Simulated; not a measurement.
Here is the system:

CoNiN2:
Space group R-3m, hexagonal axes (No. 166); a = b = 2.688 Å, c = 17.126 Å, α = β = 90.00°, γ = 120.00°

```json
[
 {"atom": "Co", "site": "3b", "symmetry": "-3m", "x": "0.0000", "y": "0.0000", "z": "0.5000"},
 {"atom": "Ni", "site": "3a", "symmetry": "-3m", "x": "0.0000", "y": "0.0000", "z": "0.0000"},
 {"atom": "N", "site": "6c", "symmetry": "3m", "x": "0.0000", "y": "0.0000", "z": "0.1037"}
]
```
(The calculation used a cell of 4 atoms; values per cell refer to that cell.)

This is the PBEsol-relaxed structure.

All from plane-wave PAW PBEsol, unless another level is named. Give the electronic character.

metallic (no gap).

Predict the density of states at the Fermi level.

1.2 states/eV per atom (mean over ±0.08 eV).

What about the formation energy from the elements (no fitted shifts)?

0.34 eV/atom.

The start of the workflow was typed in or built on a structure type; neither database checked (COD, Materials Project) lists it. Whether it is the stable phase at ambient conditions was not checked. The cell was relaxed with PBEsol under the symmetry of its start; whether a distortion lowers the energy is not shown. The workflow began spin-polarised and lost its moments. Its formation energy is positive at this level, so the cell may be metastable or incomplete. The references are the lowest solids computed at this level, not always the standard phases (solids in place of the gases).

Potentials: the earlier of the program's two PAW sets. The files were generated under PBE; for other functionals the program regenerates the frozen cores, and for LDA and PBEsol the local potential too.
